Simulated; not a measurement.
LiCu$_{2}$P$_{2}$:
```cif
data_Cu2LiP2
_chemical_formula_sum 'P2 Cu2 Li1'
_space_group_name_H-M_alt 'P 1'
_space_group_IT_number 1
_cell_length_a 5.50426
_cell_length_b 5.50426
_cell_length_c 5.50426
_cell_angle_alpha 138.517
_cell_angle_beta 138.517
_cell_angle_gamma 60.113
loop_
_space_group_symop_operation_xyz
  'x, y, z'
loop_
_atom_site_label
_atom_site_type_symbol
_atom_site_fract_x
_atom_site_fract_y
_atom_site_fract_z
_atom_site_occupancy
P1 P 0.38675 0.38675 0.00000 1
P2 P 0.61325 0.61325 0.00000 1
Cu1 Cu 0.75000 0.25000 0.50000 1
Cu2 Cu 0.25000 0.75000 0.50000 1
Li1 Li 0.00000 0.00000 0.00000 1
```

Relaxed with PBE.

Task: Which orbitals make up the states near the Fermi level in PBE in a plane-wave PAW code?

Result: Within 0.5 eV of the Fermi level: P 3p 60 %, Cu 3d 24 %, outside the projected shells 8 %. Projections are on Löwdin-orthogonalised atomic valence shells; empty p or d shells of many metals are not among them.

Task: Tabulate the density of states.

Result: States/eV per cell of 5 atoms, in 0.25 eV bins, energy from the Fermi level.

```
E (eV)  total  Cu 3d  P 3p  Cu 4s
------  -----  -----  ----  -----
-7.85    0.00   0.00  0.00   0.00
-7.60    0.00   0.00  0.00   0.00
-7.35    0.05   0.01  0.03   0.01
-7.10    0.42   0.05  0.29   0.06
-6.85    1.35   0.14  0.90   0.22
-6.60    2.34   0.31  1.50   0.41
-6.35    2.25   0.39  1.42   0.34
-6.10    2.20   0.57  1.27   0.24
-5.85    1.93   0.53  1.07   0.21
-5.60    3.05   0.99  1.71   0.18
-5.35    3.78   1.34  2.13   0.14
-5.10    2.41   1.16  1.04   0.13
-4.85    4.42   2.37  1.84   0.13
-4.60    3.42   1.82  1.41   0.11
-4.35    5.30   3.41  1.67   0.14
-4.10    8.63   6.99  1.34   0.08
-3.85   10.63   9.39  0.79   0.05
-3.60   10.52   9.30  0.86   0.04
-3.35   13.06  12.31  0.49   0.05
-3.10   10.42   9.86  0.36   0.02
-2.85    2.45   2.09  0.25   0.01
-2.60    4.11   3.03  0.61   0.05
-2.35    3.77   2.57  0.82   0.07
-2.10    2.98   1.81  0.87   0.06
-1.85    2.81   1.51  0.96   0.11
-1.60    3.02   1.41  1.21   0.13
-1.35    2.53   1.03  1.17   0.10
-1.10    2.50   0.94  1.25   0.08
-0.85    2.06   0.70  1.07   0.06
-0.60    1.47   0.44  0.81   0.05
-0.35    1.19   0.32  0.68   0.04
-0.10    1.05   0.26  0.63   0.04
0.15     0.94   0.21  0.59   0.03
0.40     0.86   0.18  0.55   0.03
0.65     0.75   0.14  0.50   0.02
0.90     0.77   0.11  0.43   0.02
1.15     0.82   0.09  0.42   0.02
1.40     0.78   0.07  0.39   0.02
1.65     1.05   0.08  0.43   0.06
1.90     1.75   0.11  0.62   0.15
2.15     1.85   0.11  0.61   0.26
2.40     2.02   0.10  0.52   0.36
2.65     1.92   0.08  0.39   0.34
2.90     1.92   0.07  0.36   0.36
3.15     2.20   0.07  0.39   0.43
3.40     2.26   0.06  0.42   0.38
3.65     1.95   0.04  0.29   0.31
3.90     2.00   0.04  0.25   0.34
4.15     2.95   0.05  0.40   0.44
4.40     3.10   0.05  0.41   0.40
4.65     2.95   0.04  0.41   0.39
```

Space group I4/mmm. The workflow started from an entry of the Crystallography Open Database (COD). Its standing as an ambient phase is unchecked. The PBE relaxation kept the symmetry of its start; whether a distortion lowers the energy is not shown. No spin polarisation was allowed.

Potentials: the later of the program's two PAW sets.
